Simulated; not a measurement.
A run. Input:

Input:
```yaml
crystal:
  lattice:
    - [3.4563306196, 0.0, 0.0]
    - [-1.7281653098, 2.9932701204, 0.0]
    - [0.0, 0.0, 8.4489180753]
  atoms:
    - { symbol: Al, position: [0.0, 0.0, 0.7606351695] }
    - { symbol: Al, position: [0.3333333333, 0.6666666667, 0.0] }
    - { symbol: N, position: [0.0, 0.0, 0.0] }
    - { symbol: N, position: [0.3333333333, 0.6666666667, 0.2369527774] }
    - { symbol: Al, position: [0.0, 0.0, 0.2393648305] }
    - { symbol: Sc, position: [0.3333333333, 0.6666666667, 0.5] }
    - { symbol: N, position: [0.0, 0.0, 0.5] }
    - { symbol: N, position: [0.3333333333, 0.6666666667, 0.7630472226] }
kpoints:
  mp_grid: { grid: [9, 9, 4] }
basis: { xc_grid: 2 }
hamiltonian:
  xc: pbe
  pseudopotentials: { paw: { folder: ./paw }, kind: paw }
scf:
  occupations: { method: gaussian, width: 0.01 }
relax:
  f_tol: 0.01
  max_steps: 60
  cell: { stress_tol: 0.03 }
output: { eigenvalues: true }
```

Output (shortened):

```
Pseudopotential: Al, paw, valence charge 3
Pseudopotential: N, paw, valence charge 5
Pseudopotential: Sc, paw, valence charge 11
Functional definition: PBE
Crystal: 8 atoms, lattice volume = 87.410 Å³
Basis set: ecut = 420 eV, 1667 PW (Γ), exchange–correlation on 48×48×120 points (8 copies of the dense FFT grid, shifted against one another)
Bands: 28, of which v1, the nominal top of the filled ones, is band 20 counted from 1 (19 counted from 0)
Symmetry: 12 space group operations
Space group: P-6m2 (ITA 187), of the structure as read, at distance tolerance 4.4e-5 Å
k-points: 36 of 324 (time reversal used)
SCF iter   1: F=—  HF=-5300.814806 eV  |F-HF|=—  |Δ(HF+E_count)|=         —  Δρ=1.10e-1  dr2=2.03e1  ethr=3.10e-3  ⟨swp⟩=6.6  Hψ=4747  notcnv=0
preconditioner: auto → Resta (q_TF=auto, 2.395 Å⁻¹)
SCF iter   2: F=—  HF=-5296.212998 eV  |F-HF|=—  |Δ(HF+E_count)|=    4.60e0  Δρ=4.78e-2  dr2=5.40e0  ethr=3.10e-3  ⟨swp⟩=2.8  Hψ=2239  notcnv=0  defer=89
SCF iter   3: F=—  HF=-5294.901805 eV  |F-HF|=—  |Δ(HF+E_count)|=    1.31e0  Δρ=1.60e-2  dr2=6.10e-1  ethr=3.10e-3  ⟨swp⟩=3.2  Hψ=2050  notcnv=0  defer=90
SCF iter   4: F=—  HF=-5294.763664 eV  |F-HF|=—  |Δ(HF+E_count)|=   1.38e-1  Δρ=4.56e-3  dr2=3.77e-2  ethr=1.52e-3  ⟨swp⟩=2.8  Hψ=1603  notcnv=0  defer=99
SCF iter   5: F=—  HF=-5294.758497 eV  |F-HF|=—  |Δ(HF+E_count)|=   5.17e-3  Δρ=2.02e-3  dr2=4.39e-3  ethr=9.43e-5  ⟨swp⟩=3.2  Hψ=1721  notcnv=0  defer=97
SCF iter   6: F=—  HF=-5294.757949 eV  |F-HF|=—  |Δ(HF+E_count)|=   5.49e-4  Δρ=4.60e-4  dr2=1.62e-4  ethr=1.10e-5  ⟨swp⟩=2.8  Hψ=1637  notcnv=0  defer=98
SCF iter   7: F=—  HF=-5294.757956 eV  |F-HF|=—  |Δ(HF+E_count)|=   7.10e-6  Δρ=1.29e-4  dr2=1.34e-5  ethr=4.04e-7  ⟨swp⟩=2.1  Hψ=1448  notcnv=0  defer=98
SCF iter   8: F=—  HF=-5294.757584 eV  |F-HF|=—  |Δ(HF+E_count)|=   3.72e-4  Δρ=2.78e-5  dr2=9.38e-7  ethr=3.34e-8  ⟨swp⟩=2.1  Hψ=1516  notcnv=0  defer=98
SCF iter   9: F=-5294.757584 eV  HF=-5294.757584 eV  |F-HF|=1.18e-8  |Δ(HF+E_count)|=   4.10e-7  Δρ=5.89e-6  dr2=3.13e-8  ethr=2.50e-10  ⟨swp⟩=12.4  Hψ=5602  notcnv=0
SCF 1 converged in 9 iterations: F = -5294.757584 eV  dr2 = 3.13e-8
relax step   1: F+E_penalty+E_count = -5294.75758426 eV  Δ(F+E_penalty+E_count) = +0.000e0 eV  max|allowed force component| = 1.126e-2 eV/Å  Δτ_max = 0.0000 Å  P = -0.019 GPa  Ω = 87.410 Å³  (9 SCF iters, dr2 threshold 1.00e-7 eV, accepted)
Crystal: 8 atoms, lattice volume = 87.403 Å³
iter 1 solved again at ethr=8.70e-9 eV; its pass at ethr=3.10e-3 eV (dr2=3.48e-6 eV) is discarded
SCF iter   1: F=—  HF=-5294.757975 eV  |F-HF|=—  |Δ(HF+E_count)|=         —  Δρ=3.63e-5  dr2=3.47e-6  ethr=8.70e-9  ⟨swp⟩=1.2  Hψ=4280  notcnv=0
preconditioner: auto → Resta (q_TF=auto, 2.395 Å⁻¹)
SCF iter   2: F=—  HF=-5294.757601 eV  |F-HF|=—  |Δ(HF+E_count)|=   3.74e-4  Δρ=1.66e-5  dr2=8.34e-7  ethr=8.68e-9  ⟨swp⟩=2.0  Hψ=1659  notcnv=0
SCF iter   3: F=—  HF=-5294.757601 eV  |F-HF|=—  |Δ(HF+E_count)|=   1.98e-7  Δρ=4.86e-6  dr2=2.13e-8  ethr=2.08e-9  ⟨swp⟩=2.0  Hψ=1382  notcnv=0
SCF iter   4: F=-5294.757601 eV  HF=-5294.757601 eV  |F-HF|=2.36e-9  |Δ(HF+E_count)|=   2.00e-9  Δρ=2.59e-6  dr2=5.99e-9  ethr=1.98e-11  ⟨swp⟩=4.3  Hψ=3228  notcnv=0
SCF 2 converged in 4 iterations: F = -5294.757601 eV  dr2 = 5.99e-9
relax step   2: F+E_penalty+E_count = -5294.75760065 eV  Δ(F+E_penalty+E_count) = -1.640e-5 eV  max|allowed force component| = 1.520e-3 eV/Å  Δτ_max = 0.0004 Å  P = -0.005 GPa  Ω = 87.403 Å³  energy of the carried Pulay correction = +1.012e-5 eV  (4 SCF …
Crystal: 8 atoms, lattice volume = 87.403 Å³
iter 1 solved again at ethr=7.63e-8 eV; its pass at ethr=3.10e-3 eV (dr2=3.05e-5 eV) is discarded
SCF iter   1: F=—  HF=-5294.757965 eV  |F-HF|=—  |Δ(HF+E_count)|=         —  Δρ=1.05e-5  dr2=4.48e-8  ethr=7.63e-8  ⟨swp⟩=3.4  Hψ=7555  notcnv=0
preconditioner: auto → Resta (q_TF=auto, 2.395 Å⁻¹)
SCF iter   2: F=—  HF=-5294.757596 eV  |F-HF|=—  |Δ(HF+E_count)|=   3.69e-4  Δρ=4.31e-6  dr2=1.41e-8  ethr=1.12e-10  ⟨swp⟩=3.0  Hψ=2081  notcnv=0
SCF iter   3: F=—  HF=-5294.757596 eV  |F-HF|=—  |Δ(HF+E_count)|=  7.09e-11  Δρ=2.40e-6  dr2=3.91e-9  ethr=3.51e-11  ⟨swp⟩=2.3  Hψ=1191  notcnv=0
SCF iter   4: F=—  HF=-5294.757596 eV  |F-HF|=—  |Δ(HF+E_count)|=  9.80e-10  Δρ=1.22e-6  dr2=1.08e-9  ethr=9.77e-12  ⟨swp⟩=1.2  Hψ=1044  notcnv=0
SCF iter   5: F=—  HF=-5294.757596 eV  |F-HF|=—  |Δ(HF+E_count)|=  4.08e-10  Δρ=3.43e-7  dr2=1.06e-10  ethr=2.71e-12  ⟨swp⟩=2.1  Hψ=1426  notcnv=0
SCF iter   6: F=—  HF=-5294.757596 eV  |F-HF|=—  |Δ(HF+E_count)|=  3.37e-11  Δρ=2.93e-7  dr2=4.27e-11  ethr=1.00e-12  ⟨swp⟩=5.7  Hψ=3841  notcnv=0
SCF iter   7: F=-5294.757596 eV  HF=-5294.757596 eV  |F-HF|=2.73e-12  |Δ(HF+E_count)|=  1.55e-11  Δρ=1.24e-7  dr2=6.32e-12  ethr=1.00e-12  ⟨swp⟩=5.0  Hψ=3519  notcnv=0
SCF 3 converged in 7 iterations: F = -5294.757596 eV  dr2 = 6.32e-12
relax step   3: F+E_penalty+E_count = -5294.75759582 eV  Δ(F+E_penalty+E_count) = +4.830e-6 eV  max|allowed force component| = 1.514e-3 eV/Å  Δτ_max = 0.0000 Å  P = -0.005 GPa  Ω = 87.403 Å³  stress off target by 1.43e-2 GPa  SCF on the basis re-selected at …
basis re-selected at this cell: Δ(F+E_penalty+E_count) = +4.830e-6 eV, ΔP =  0.000 GPa vs the last step
the relaxation is at rest under the 12 symmetry operations that the run kept from its start: a minimum is not shown …
SCF converged after 7 iterations
Free energy (F): -5294.757596 eV
Harris-Foulkes:  -5294.757596 eV  (|F-HF|=2.73e-12)
Internal energy: -5294.757596 eV  (E = F + TS)
E sigma→0 (E₀):  -5294.757596 eV
Fermi energy:    10.261309 eV
--- Per-component energies (eV) ---
  E_band       = -77.187458
  E_kinetic    = 809.293834
  E_local      = -1980.324949  (includes V_loc(G=0)·N_el)
  E_nonlocal   = 305.808849
  E_hartree    = 777.273654
  E_xc         = -444.360307
  E_vxc        = -504.700568  (∫ρ·V_xc dr)
  E_paw        = -2909.613681  (= ΣΔE_a)
  E_vpaw       = -261.815652  (= ΣTr[D̂ρ^β])
  E_aug_tail   = 0.003687  (compensation charges beyond the density's cutoff)
  E_ewald      = -1852.838683
  E_smearing   =  0.000000  (= −TS)
  E_closure    =  0.000000  (closes the sum)
  Σ components = -5294.757596   (vs F -5294.757596, Δ=0.00e0)
  [band-id]    e_kinetic+e_local+e_nonlocal+2·e_hartree+e_vxc+e_vpaw+e_augmentation_tail = -77.187491   (vs E_band -77.187458, Δ=-3.32e-5)
--- Forces (eV/Å), atoms counted from 1 ---
  atom   1  Al     0.00000000     0.00000000     0.00091772
  atom   2  Al     0.00000000     0.00000000     0.00000000
  atom   3  N      0.00000000     0.00000000     0.00000000
  atom   4  N      0.00000000     0.00000000     0.00151448
  atom   5  Al     0.00000000     0.00000000    -0.00091772
  atom   6  Sc     0.00000000     0.00000000     0.00000000
  atom   7  N      0.00000000     0.00000000     0.00000000
  atom   8  N      0.00000000     0.00000000    -0.00151448
  max |Σ_I F_I| component: 4.53e-16 eV/Å
--- Stress (GPa, compression-positive) ---
       -0.000181       0.000000       0.000000
        0.000000      -0.000181       0.000000
        0.000000       0.000000      -0.014274
  P = ⅓ Tr σ = -0.0049 GPa (-0.049 kbar)
--- Band table (eV; the first three rows and the last of 36) ---
  k-point 0: bands = ["-38.2929", "-17.1403", "-16.9493", "-16.9493", "-6.9175", "-5.4755", "-4.7456", "-3.6634", "3.5994", "5.3345", "5.5752", "5.9533", "5.9533", "6.3294", "6.3294", "6.6151", "6.6151", "7.5466", "7.5466", "8.9232", "11.6651", "13.3955", …
  k-point 1: bands = ["-38.2929", "-17.1404", "-16.9493", "-16.9493", "-6.8659", "-5.7053", "-4.4605", "-3.7617", "3.6074", "4.7744", "5.9677", "5.9677", "6.2342", "6.2342", "6.3986", "6.7456", "6.7456", "7.4928", "7.4928", "8.4512", "12.0245", "13.3887", …
  k-point 2: bands = ["-38.2929", "-17.1404", "-16.9493", "-16.9493", "-6.8030", "-5.8867", "-4.0644", "-4.0303", "3.6187", "4.5241", "5.9886", "5.9886", "6.1613", "6.1613", "6.8601", "6.8601", "7.3207", "7.4262", "7.4262", "7.6020", "12.6462", "12.8566", …
  k-point 35: bands = ["-38.2571", "-17.3081", "-17.1426", "-17.0871", "-4.8502", "-4.6521", "-4.6131", "-3.3277", "3.0145", "3.0878", "3.2278", "3.6242", "4.2795", "5.5816", "6.1158", "7.0629", "7.1358", "7.3521", "7.9176", "8.2080", "11.5994", "12.2056", …
--- Relaxed structure (2 steps of the walk, 2 accepted, 1 SCFs on fresh bases) ---
  F+E_penalty+E_count = -5294.75759582 eV   max|allowed force component| = 1.514e-3 eV/Å   (the final SCF, on the basis selected at the relaxed cell)
  cell:  # Å, volume = 87.4032 Å³
    - [3.4563069847174113, 0.0, 0.0]
    - [-1.7281534923587056, 2.9932496520428717, 0.0]
    - [0.0, 0.0, 8.448350636368941]
  atoms:
    - { symbol: Al, position: [0.0, -3.7006893525355415e-17, 0.7606455205853097] }
    - { symbol: Al, position: [0.33333333333333326, 0.6666666666666665, 0.0] }
    - { symbol: N, position: [0.0, -3.7007434155248937e-17, 0.0] }
    - { symbol: N, position: [0.33333333333333326, 0.6666666666666665, 0.23699537667796136] }
    - { symbol: Al, position: [0.0, -3.700797478514247e-17, 0.23935447941469026] }
    - { symbol: Sc, position: [0.33333333333333326, 0.6666666666666665, 0.49999999999999994] }
    - { symbol: N, position: [0.0, -3.700743415524894e-17, 0.49999999999999994] }
    - { symbol: N, position: [0.33333333333333326, 0.6666666666666665, 0.7630046233220387] }
```

Cost: about 50 core-seconds (a rough figure) on shared cores.

The start of the workflow was typed in or built on a structure type; neither database checked (COD, Materials Project) lists it. Its standing as an ambient phase is unchecked. The cell was relaxed with PBE under the symmetry of its start; its stability against distortions is not shown here. No spin polarisation was allowed.

Potentials: the earlier of the program's two PAW sets.

The program is a plane-wave DFT code.
